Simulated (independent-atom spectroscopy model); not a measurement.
## Ion backscattering of KFeCl₃

Material: KFeCl₃, density 2.713 g/cm³ (from a DFT-relaxed cell). Calculated for a thin film: kinematic factor at the mean atomic weight, Rutherford cross section in the laboratory frame with L'Ecuyer screening, area = atoms × cross section. Energy loss, isotope splitting and nuclear resonances are left out, resolution is ideal, and atoms about as light as the ion give no peak.

Conditions: 1 MeV ⁴He ions, scattering angle 170°.

```
energy (keV)  assignment  relative intensity  kinematic factor  cross section (b/sr)
         638          Cl               100.0            0.6375                  1.48
         665           K                41.8            0.6651                  1.85
         752          Fe                78.9            0.7520                  3.49
```

Question: How do the shares of the listed intensity compare with the atomic fractions?

Answer: Cl: 45.3 % of the intensity, 60.0 % of the atoms; Fe: 35.7 % of the intensity, 20.0 % of the atoms; K: 18.9 % of the intensity, 20.0 % of the atoms. The Rutherford cross section grows roughly as Z².
